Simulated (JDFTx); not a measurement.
ScB2(1 0 -1 1) slab cut from bulk ScB2 (space group P6/mmm, indices of the conventional cell, lattice of the Materials Project entry mp-2252, not re-optimised): 11 atoms in 11 planes, a 1x1 cell of 14.04 Å² (|a| = 3.145, |b| = 4.732 Å), 7.9 Å between the outermost planes, B outermost, slab composition Sc3B8, cell height 23.9 Å, 8×8×1 k mesh, Fermi smearing 0.01 Ha, no spin polarisation. Whether this polymorph is the ambient one wasn't checked. Neither spin polarisation nor a larger cell was tried.

Computed with JDFTx (a modified build): PBE, GBRV ultrasoft potentials, plane waves to 20/100 Ha. Vacuum. The outer atoms relax from bulk positions, keeping the cell's symmetry; the lattice is not PBE's own optimum in this code, and that strain can shift the moves by a few hundredths of an ångström. Input:

```
lattice \
  5.9439634875 2.9719817437 0.0000000000 \
  0.0000000000 8.4340355330 0.0000000000 \
  0.0000000000 0.0000000000 45.1644543786
coords-type Lattice
ion B 0.8505558790 0.9676976510 -0.1655211250 1
ion B 0.7263845240 0.2160403610 -0.1053316250 0
ion B 0.1642988470 0.3402117160 -0.0752368750 0
ion B 0.0401274920 0.5885544260 -0.0150473750 0
ion B 0.4780418140 0.7127257810 0.0150473750 0
ion B 0.3538704590 0.9610684900 0.0752368750 0
ion B 0.7917847820 0.0852398450 0.1053316250 0
ion B 0.6676134270 0.3335825550 0.1655211250 1
ion Sc 0.4453416850 0.7781260390 -0.0902842500 0
ion Sc 0.7590846530 0.1506401030 0.0000000000 0
ion Sc 0.0728276210 0.5231541680 0.0902842500 0
ion-species pseudo/b_pbe_v1.4.upf
ion-species pseudo/sc_pbe_v1.upf
elec-cutoff 20 100
elec-ex-corr gga-PBE
coulomb-interaction Slab 001
coulomb-truncation-embed 0 0 0
kpoint-folding 8 8 1
elec-smearing Fermi 0.01
lcao-params 10
elec-n-bands 44
electronic-scf nIterations 100 energyDiffThreshold 1e-07
ionic-minimize nIterations 10 energyDiffThreshold 1e-5 knormThreshold 4e-4
dump-name vac.$VAR
dump End State Ecomponents EigStats BandEigs Forces ElecDensity IonicPositions Fillings Kpoints Dtot
```

Question: How far do the free atoms of the upper face move along the normal, and how much energy is released?

Answer: B (atom 8) -0.21 Å (positive: outward). The free energy falls by 0.617 eV per cell, 352 mJ/m².
